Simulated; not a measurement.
Q: RuS$_{2}$ in space group Pa-3 (No. 205; Ru on 4a, S on 8c) is relaxed with HSE06 (plane waves, PAW). What lattice parameters of the conventional cell result?

A: a = 5.599 Å.

Q: Give the free coordinates with the occupied sites.

A: In one choice of origin and axes:

| atom | site | symmetry | x | y | z |
|---|---|---|---|---|---|
| Ru | 4a | .-3. | 0.0000 | 0.0000 | 0.0000 |
| S | 8c | .3. | 0.3899 | 0.3899 | 0.3899 |

Q: Is it a metal or does it have a gap at this level?

A: A gap of 1.97 eV, indirect.

The cell was relaxed with HSE06 under the symmetry of its start. The run is not spin-polarised. The hybrid was solved on a coarse mesh, the path and, where they were found, the r²SCAN edge points; its band edges are the extreme levels among these. Scalar-relativistic: spin–orbit coupling is off unless named, which matters more the heavier the elements.

Potentials: the later of the program's two PAW sets.
